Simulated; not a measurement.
Infrared lines of transverse zone-centre modes from DFT-PBEsol with PAW potentials:

ω (cm⁻¹): 281 (vw), 484 (vs), 606 (s), 626 (m)

Task: Which compound is it?
A. GaSb, rock salt
B. GaBi, rock salt
C. SrGa2H2, P-3m1 (Ga on 2d, H on 2d, Sr on 1a)
D. GaN, P4_2/mnm (Ga on 4g, N on 4f)

Result: D, GaN, P4_2/mnm (Ga on 4g, N on 4f)

The start of the workflow was typed in or built on a structure type; neither database checked (COD, Materials Project) lists it. It is not the phase usual at ambient conditions (space group No. 186, 216). Symmetry was held in the PBEsol relaxation; phonons on a q-mesh show no instability.

Potentials: the later of the program's two PAW sets.
